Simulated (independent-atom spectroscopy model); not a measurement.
# Electron backscattering and penetration of SnH₅CN₂Cl₃

Material: SnH₅CN₂Cl₃, density 2.316 g/cm³ (from a DFT-relaxed cell). Monte Carlo simulation with 6000 electron tracks, free-atom Dirac elastic cross sections and the Joy-Luo stopping power; no straggling, secondaries or channelling.

Beam tilt 0° from the normal.

```csv
beam (keV),backscatter coefficient,mean exit energy / beam energy,depth holding 99 % of tracks (nm),median deposition depth (nm),radius holding 90 % of exits (nm)
3,0.25,0.67,180,59,93
10,0.26,0.68,1200,400,680
50,0.27,0.67,18000,5800,10000
```

Run: 1.7 s of CPU time on 1 thread of Intel(R) Xeon(R) Processor @ 2.60GHz (shared host), peak memory 0.87 GiB.
